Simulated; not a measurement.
A starting guess for AlCrB:

```xyz
6
Lattice="1.5863 -6.9125 0.0000 1.5863 6.9125 0.0000 0.0000 0.0000 3.0645" Properties=species:S:1:pos:R:3 pbc="T T T"
Al     1.5863    -2.7472     0.7661
Al     1.5863     2.7472     2.2984
B      1.5863     0.4651     2.2984
B      1.5863    -0.4651     0.7661
Cr     1.5863     5.6747     2.2984
Cr     1.5863    -5.6747     0.7661
```

Spin-polarised; directions of the starting spins, atom by atom: 0 0 0 0 ↑ ↑.

**Question.** What pressure and largest force component does the unnamed program at the PBEsol level (PAW) find here?

**Answer.** -20.7 GPa and 1.22 eV/Å.

**Question.** Cell and atoms are relaxed under the start's symmetry. What changes?

**Answer.** The volume shrinks by 10.1 % and the energy changes by -121 meV/atom; space group Cmcm. Structure at the end of this first relaxation, on a coarse k-mesh:
```xyz
6
Lattice="1.4834 -6.9103 0.0000 1.4834 6.9103 0.0000 0.0000 0.0000 2.9478" Properties=species:S:1:pos:R:3 pbc="T T T"
Al     1.4834    -2.6407     0.7370
Al     1.4834     2.6407     2.2109
B      1.4834     0.4506     2.2109
B      1.4834    -0.4506     0.7370
Cr     1.4834     5.7535     2.2109
Cr     1.4834    -5.7535     0.7370
```

The start of the workflow was typed in or built on a structure type; neither database checked (COD, Materials Project) lists it. Its standing as an ambient phase is unchecked. The cell was relaxed with PBEsol under the symmetry of its start; whether a distortion lowers the energy is not shown. The workflow began spin-polarised and lost its moments.

Potentials: the earlier of the program's two PAW sets. The files were generated under PBE; for other functionals the program regenerates the frozen cores, and for LDA and PBEsol the local potential too.
